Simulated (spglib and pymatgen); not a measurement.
LaOF: a form to analyse

Consider the following.

```cif
data_F2La2O2
_chemical_formula_sum 'La2 O2 F2'
_space_group_name_H-M_alt 'P 1'
_space_group_IT_number 1
_cell_length_a 7.11929
_cell_length_b 7.11929
_cell_length_c 7.11929
_cell_angle_alpha 32.986
_cell_angle_beta 32.986
_cell_angle_gamma 32.986
loop_
_space_group_symop_operation_xyz
  'x, y, z'
loop_
_atom_site_label
_atom_site_type_symbol
_atom_site_fract_x
_atom_site_fract_y
_atom_site_fract_z
_atom_site_occupancy
La1 La 0.74190 0.74190 0.74190 1
La2 La 0.25810 0.25810 0.25810 1
O1 O 0.62271 0.62271 0.62271 1
O2 O 0.37729 0.37729 0.37729 1
F1 F 0.87066 0.87066 0.87066 1
F2 F 0.12934 0.12934 0.12934 1
```

Question: Reduce this cell to its standard setting and name the space group.

Answer: Trigonal, point group -3m, Pearson symbol hR6; the primitive cell holds 6 atoms. Sites, in one of the equivalent choices of origin:

Space group R-3m, hexagonal axes (No. 166); a = b = 4.0423 Å, c = 20.1777 Å, α = β = 90.00°, γ = 120.00°

```json
[
 {"atom": "La", "site": "6c", "symmetry": "3m", "x": "0.0000", "y": "0.0000", "z": "0.2581"},
 {"atom": "O", "site": "6c", "symmetry": "3m", "x": "0.0000", "y": "0.0000", "z": "0.3773"},
 {"atom": "F", "site": "6c", "symmetry": "3m", "x": "0.0000", "y": "0.0000", "z": "0.1293"}
]
```

The structure is the DFT-relaxed one (GGA, GGA+U or r2SCAN) of Materials Project entry mp-8111. (spglib and pymatgen; tolerance 0.01 Å.)
